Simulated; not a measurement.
ZrB2 (P6/mmm), relaxed and computed with several functionals (plane waves, PAW).

```tsv
functional	a (Å)	c (Å)	V (Å³/atom)	ΔH_f (eV/atom)	B₀ by P(V) fit (GPa)
PBE	3.171	3.543	10.28	-1.02	238
LDA	3.133	3.489	9.89	-1.08	260
PBEsol	?	?	?	?	?
```

Complete the blanks.


- PBEsol, a (Å): 3.155
- PBEsol, c (Å): 3.507
- PBEsol, V (Å³/atom): 10.08
- PBEsol, ΔH_f (eV/atom): -1.08
- PBEsol, B₀ by P(V) fit (GPa): 250

All cells were relaxed under the symmetry of their starts (and spin orders); stability against distortions was not tested throughout. Rows with no word on spin ran without spin polarisation. Spin–orbit coupling is left out wherever it is not named.

Potentials: the earlier of the program's two PAW sets. The files were generated under PBE; for other functionals the program regenerates the frozen cores, and for LDA and PBEsol the local potential too.

The program is a plane-wave DFT code.

Formation energies count from the lowest solids of the elements computed at the same level, not from gases.
